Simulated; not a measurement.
Bi2Te3 (R-3m) was relaxed and computed twice (plane waves, PAW), once with PBE+D3(BJ) and once with r²SCAN.

|  | run 1 | run 2 |
|---|---|---|
| cell | a = 4.3870 Å, b = 4.3870 Å, c = 30.2810 Å, α = 90.00°, β = 90.00°, γ = 120.00° | a = b = 4.418 Å, c = 32.287 Å, α = β = 90.00°, γ = 120.00° |
| gap (eV) | 0.26 | 0.87 |
| ΔH_f (eV/atom) | -0.23 | -0.27 |

Problem. Which run used which functional?

Solution. Run 1 is PBE+D3(BJ), run 2 is r²SCAN.

Weakly bound layers, chains or molecules computed without a dispersion correction, so cells and soft constants are ill determined: Bi2Te3, R-3m (Bi on 6c, Te on 6c, Te on 3a) with r²SCAN. All cells were relaxed under the symmetry of their starts (and spin orders); stability against distortions was not tested throughout. Scalar-relativistic: spin–orbit coupling is off unless named, which matters more the heavier the elements.

Potentials: the later of the program's two PAW sets.

The program is a plane-wave DFT code.

Formation energies count from the lowest solids of the elements computed at the same level, not from gases.
